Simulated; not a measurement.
A run. Input:

Input:
```yaml
crystal:
  lattice:
    - [3.5647825727, 0.0, 0.0]
    - [0.0, 3.5647825727, 0.0]
    - [0.0, 0.0, 3.5647825727]
  atoms:
    - { symbol: Y, position: [0.0, 0.0, 0.0] }
    - { symbol: Zn, position: [0.5, 0.5, 0.5] }
kpoints:
  mp_grid: { grid: [12, 12, 12] }
hamiltonian:
  xc: r2scan
  pseudopotentials: { kind: paw }
scf:
  occupations: { method: gaussian, width: 0.1 }
relax:
  f_tol: 0.01
  max_steps: 60
  cell: { stress_tol: 0.008 }
output: { eigenvalues: true }
```

Output (shortened):

```
Pseudopotential: Y, paw, valence charge 11
Pseudopotential: Zn, paw, valence charge 12
Functional definition: r2SCAN
Crystal: 2 atoms, lattice volume = 45.300 Å³
Basis set: ecut = 500 eV, 1189 PW (Γ), exchange–correlation on 108×108×108 points (64 copies of the dense FFT grid, shifted against one another)
Bands: 16, of which v1, the nominal top of the filled ones, is band 12 counted from 1 (11 counted from 0)
Symmetry: 48 space group operations
Space group: Pm-3m (ITA 221), of the structure as read, at distance tolerance 3.6e-5 Å
k-points: 84 of 1728
SCF iter   1: F=—  HF=-7186.179815 eV  |F-HF|=—  |Δ(HF+E_count)|=         —  Δρ=1.32e-2  dr2=7.05e-2  dr2_τ=3.76e-3  ethr=1.77e-3  ⟨swp⟩=5.3  Hψ=6588  notcnv=0
preconditioner: auto → none
SCF iter   2: F=—  HF=-7186.200873 eV  |F-HF|=—  |Δ(HF+E_count)|=   2.11e-2  Δρ=4.16e-3  dr2=1.35e-2  dr2_τ=3.81e-4  ethr=3.07e-4  ⟨swp⟩=2.0  Hψ=3013  notcnv=0  defer=13
SCF iter   3: F=—  HF=-7186.194768 eV  |F-HF|=—  |Δ(HF+E_count)|=   6.10e-3  Δρ=1.88e-3  dr2=8.90e-4  dr2_τ=3.40e-4  ethr=5.87e-5  ⟨swp⟩=2.0  Hψ=1992  notcnv=0  defer=13
SCF iter   4: F=—  HF=-7186.194955 eV  |F-HF|=—  |Δ(HF+E_count)|=   1.87e-4  Δρ=7.31e-4  dr2=1.14e-4  dr2_τ=1.48e-5  ethr=3.87e-6  ⟨swp⟩=2.0  Hψ=2234  notcnv=0  defer=13
SCF iter   5: F=—  HF=-7186.195022 eV  |F-HF|=—  |Δ(HF+E_count)|=   6.64e-5  Δρ=1.18e-4  dr2=3.65e-6  dr2_τ=3.09e-7  ethr=4.96e-7  ⟨swp⟩=2.6  Hψ=2200  notcnv=0  defer=13
SCF iter   6: F=—  HF=-7186.195024 eV  |F-HF|=—  |Δ(HF+E_count)|=   2.36e-6  Δρ=1.01e-5  dr2=2.65e-8  dr2_τ=8.60e-9  ethr=4.35e-10  ⟨swp⟩=4.4  Hψ=5995  notcnv=0
SCF iter   7: F=-7186.195024 eV  HF=-7186.195024 eV  |F-HF|=1.87e-10  |Δ(HF+E_count)|=   1.12e-8  Δρ=2.62e-6  dr2=2.00e-9  dr2_τ=2.57e-10  ethr=1.15e-10  ⟨swp⟩=2.0  Hψ=4360  notcnv=0
SCF 1 converged in 7 iterations: F = -7186.195024 eV  dr2 = 2.00e-9
relax step   1: F+E_penalty+E_count = -7186.19502395 eV  Δ(F+E_penalty+E_count) = +0.000e0 eV  max|allowed force component| = 0.0 eV/Å  Δτ_max = 0.0000 Å  P = -0.011 GPa  Ω = 45.300 Å³  (7 SCF iters, dr2 threshold 1.00e-7 eV, accepted)
Crystal: 2 atoms, lattice volume = 45.289 Å³
iter 1 solved again at ethr=8.26e-10 eV; its pass at ethr=3.10e-3 eV (dr2=1.90e-7 eV) is discarded
SCF iter   1: F=—  HF=-7186.195025 eV  |F-HF|=—  |Δ(HF+E_count)|=         —  Δρ=2.65e-5  dr2=2.25e-7  dr2_τ=5.18e-7  ethr=8.26e-10  ⟨swp⟩=2.1  Hψ=7547  notcnv=0
preconditioner: auto → none
SCF iter   2: F=—  HF=-7186.195027 eV  |F-HF|=—  |Δ(HF+E_count)|=   1.26e-6  Δρ=1.47e-5  dr2=5.83e-8  dr2_τ=1.49e-9  ethr=8.26e-10  ⟨swp⟩=2.0  Hψ=2322  notcnv=0
SCF iter   3: F=—  HF=-7186.195027 eV  |F-HF|=—  |Δ(HF+E_count)|=   3.25e-8  Δρ=3.25e-6  dr2=3.84e-9  dr2_τ=1.84e-10  ethr=2.53e-10  ⟨swp⟩=2.0  Hψ=1952  notcnv=0
SCF iter   4: F=—  HF=-7186.195027 eV  |F-HF|=—  |Δ(HF+E_count)|=   1.05e-9  Δρ=9.75e-7  dr2=4.79e-10  dr2_τ=7.48e-11  ethr=1.67e-11  ⟨swp⟩=2.0  Hψ=1983  notcnv=0
SCF iter   5: F=-7186.195027 eV  HF=-7186.195027 eV  |F-HF|=3.37e-11  |Δ(HF+E_count)|=  2.16e-10  Δρ=3.85e-7  dr2=5.20e-11  dr2_τ=1.41e-11  ethr=1.34e-12  ⟨swp⟩=4.0  Hψ=4347  notcnv=0
SCF 2 converged in 5 iterations: F = -7186.195027 eV  dr2 = 5.20e-11
relax step   2: F+E_penalty+E_count = -7186.19502652 eV  Δ(F+E_penalty+E_count) = -2.563e-6 eV  max|allowed force component| = 0.0 eV/Å  Δτ_max = 0.0000 Å  P = +0.005 GPa  Ω = 45.289 Å³  energy of the carried Pulay correction = +2.354e-6 eV  (5 SCF iters, dr2 …
Crystal: 2 atoms, lattice volume = 45.289 Å³
iter 1 solved again at ethr=3.04e-8 eV; its pass at ethr=3.10e-3 eV (dr2=7.00e-6 eV) is discarded
SCF iter   1: F=—  HF=-7186.195025 eV  |F-HF|=—  |Δ(HF+E_count)|=         —  Δρ=6.27e-7  dr2=5.73e-11  dr2_τ=5.51e-11  ethr=3.04e-8  ⟨swp⟩=3.1  Hψ=10476  notcnv=0
preconditioner: auto → none
SCF iter   2: F=—  HF=-7186.195024 eV  |F-HF|=—  |Δ(HF+E_count)|=   1.08e-6  Δρ=4.40e-7  dr2=4.94e-11  dr2_τ=6.04e-12  ethr=2.49e-13 (applied; sched 1.00e-12)  ⟨swp⟩=3.4  Hψ=3288  notcnv=0
SCF iter   3: F=—  HF=-7186.195024 eV  |F-HF|=—  |Δ(HF+E_count)|=  9.09e-13  Δρ=1.65e-7  dr2=9.01e-12  dr2_τ=1.41e-12  ethr=2.15e-13 (applied; sched 1.00e-12)  ⟨swp⟩=2.0  Hψ=1896  notcnv=0
SCF iter   4: F=—  HF=-7186.195024 eV  |F-HF|=—  |Δ(HF+E_count)|=  6.37e-12  Δρ=7.73e-8  dr2=1.36e-12  dr2_τ=3.13e-13  ethr=3.92e-14 (applied; sched 1.00e-12)  ⟨swp⟩=2.0  Hψ=1979  notcnv=0
SCF iter   5: F=-7186.195024 eV  HF=-7186.195024 eV  |F-HF|=1.82e-12  |Δ(HF+E_count)|=  7.28e-12  Δρ=2.73e-8  dr2=1.55e-13  dr2_τ=3.64e-14  ethr=1.00e-12  ⟨swp⟩=4.8  Hψ=4720  notcnv=0
SCF 3 converged in 5 iterations: F = -7186.195024 eV  dr2 = 1.55e-13
relax step   3: F+E_penalty+E_count = -7186.19502408 eV  Δ(F+E_penalty+E_count) = +2.437e-6 eV  max|allowed force component| = 0.0 eV/Å  Δτ_max = 0.0000 Å  P = +0.005 GPa  Ω = 45.289 Å³  stress off target by 5.16e-3 GPa  SCF on the basis re-selected at this …
basis re-selected at this cell: Δ(F+E_penalty+E_count) = +2.437e-6 eV, ΔP =  0.000 GPa vs the last step
the relaxation is at rest under the 48 symmetry operations that the run kept from its start: a minimum is not shown …
SCF converged after 5 iterations
Stability not checked: this state was not tested for a lower state beside it, because too few of the mixer's solves of this state at the end of the SCF gave a …
Free energy (F): -7186.195024 eV
Harris-Foulkes:  -7186.195024 eV  (|F-HF|=1.82e-12)
Internal energy: -7186.186988 eV  (E = F + TS)
E sigma→0 (E₀):  -7186.191006 eV
Entropy (-TS):   -0.008036 eV (-4.018 meV/atom)
Fermi energy:    10.464064 eV
--- Per-component energies (eV) ---
  E_band       = -74.721864
  E_kinetic    = 435.171294
  E_local      = -2254.735395  (includes V_loc(G=0)·N_el)
  E_nonlocal   = 660.696146
  E_hartree    = 897.820226
  E_xc         = -293.009006
  E_vxc        = -277.509582  (∫ρ·V_xc dr)
  E_paw        = -4685.451443  (= ΣΔE_a)
  E_vpaw       = -449.455634  (= ΣTr[D̂ρ^β])
  E_aug_tail   = -0.000066  (compensation charges beyond the density's cutoff)
  E_vtau       = 15.470930  (kinetic-family band-sum trace: ∫τ·v_τ [+ j·A + Jᵃ·Aᵃ] dr)
  E_ewald      = -1946.342173
  E_core_change = -0.336572  (= ΣΔE_core)
  E_smearing   = -0.008036  (= −TS)
  E_closure    =  0.000000  (closes the sum)
  Σ components = -7186.195024   (vs F -7186.195024, Δ=0.00e0)
  [band-id]    e_kinetic+e_local+e_nonlocal+2·e_hartree+e_vxc+e_vpaw+e_augmentation_tail+e_vtau = -74.721854   (vs E_band -74.721864, Δ=9.50e-6)
--- Forces (eV/Å), atoms counted from 1 ---
  atom   1  Y      0.00000000     0.00000000     0.00000000
  atom   2  Zn     0.00000000     0.00000000     0.00000000
  max |Σ_I F_I| component: 0.0 eV/Å
--- Stress (GPa, compression-positive) ---
        0.005162       0.000000       0.000000
        0.000000       0.005162       0.000000
        0.000000       0.000000       0.005162
  P = ⅓ Tr σ = 0.0052 GPa (0.052 kbar)
--- Band table (eV; the first three rows and the last of 84) ---
  k-point 0: bands = ["-33.8877", "-13.0736", "-13.0736", "-13.0736", "3.0247", "3.1282", "3.1282", "3.3546", "3.3546", "3.3546", "10.5460", "10.5460", "15.0230", "15.0230", "15.0230", "15.3634"]
  k-point 1: bands = ["-33.8860", "-13.0981", "-13.0714", "-13.0714", "3.1242", "3.1329", "3.1501", "3.3522", "3.3522", "3.3560", "10.5096", "10.5753", "14.2984", "14.2984", "15.0314", "15.0401"]
  k-point 2: bands = ["-33.8813", "-13.1643", "-13.0657", "-13.0657", "3.1457", "3.1729", "3.3455", "3.3455", "3.3599", "3.4551", "10.2797", "10.6585", "13.5284", "13.5284", "14.5694", "15.0547"]
  k-point 83: bands = ["-33.8140", "-13.3223", "-13.3223", "-13.3223", "3.2480", "3.2480", "3.2480", "3.4901", "3.4901", "8.4195", "8.4195", "8.4195", "10.0646", "15.9657", "15.9657", "15.9657"]
--- Relaxed structure (2 steps of the walk, 2 accepted, 1 SCFs on fresh bases) ---
  F+E_penalty+E_count = -7186.19502408 eV   max|allowed force component| = 0.0 eV/Å   (the final SCF, on the basis selected at the relaxed cell)
  cell:  # Å, volume = 45.2889 Å³
    - [3.564487669340982, 0.0, 0.0]
    - [0.0, 3.564487669340982, 0.0]
    - [0.0, 0.0, 3.564487669340982]
  atoms:
    - { symbol: Y, position: [-1.9636373861190906e-90, 0.0, 0.0] }
    - { symbol: Zn, position: [0.5, 0.5, 0.5] }
```

Cost: roughly 19 core-seconds on shared cores.

The first step of the workflow began from a Materials Project structure, measured or hypothetical; the Crystallography Open Database files this formula in space group No. 221, but the cells were not matched. Its standing as an ambient phase is unchecked. The r²SCAN relaxation kept the symmetry of its start; its stability against distortions is not shown here. No spin polarisation was allowed. Spin–orbit coupling is left out wherever it is not named.

Potentials: the later of the program's two PAW sets.

The program is a plane-wave DFT code.
